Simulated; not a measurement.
Ge3H:
```
CELL_PARAMETERS angstrom
      4.06853     0.00000     0.00000
     -2.03426     3.52345     0.00000
      0.00000     0.00000    47.00000
ATOMIC_POSITIONS crystal
  Ge 0.00000 0.00000 0.42165
  Ge 0.33333 0.66667 0.43842
  Ge 0.33333 0.66667 0.49116
  Ge 0.66667 0.33333 0.50884
  Ge 0.66667 0.33333 0.56158
  Ge 0.00000 0.00000 0.57835
  H  0.00000 0.00000 0.38849
  H  0.00000 0.00000 0.61151
```
The layer is periodic in x and y and isolated along z.

Relaxed with PBE. Special points in fractions of this cell's reciprocal vectors: Γ (0.000, 0.000, 0.000); M (0.500, 0.000, 0.000); K (0.333, 0.333, 0.000).

Problem. List the band energies nearest the valence-band maximum at these points for plane-wave PAW PBE with spin–orbit coupling.

Solution. In eV from the valence-band maximum; about four levels below and three above (degenerate sets whole), none deeper than 8.9 eV; points with the same levels are listed once.

| k | below | above |
|---|---|---|
| Γ | -0.18 -0.18 0.00 0.00 | 0.26 0.26 0.51 0.51 |
| M | -2.00 -2.00 -1.45 -1.45 | 0.97 0.97 1.15 1.15 |
| K | -2.30 -2.30 -2.30 -2.30 | 2.36 2.36 2.37 2.37 |

Space group P-3m1 (diamond (111) sheet of 3 bilayers). The layer was typed in or built on a layer type; whether it exists free-standing was not checked. The cell was relaxed with PBE under the symmetry of its start; whether a distortion lowers the energy is not shown.

Potentials: the earlier of the program's two PAW sets.
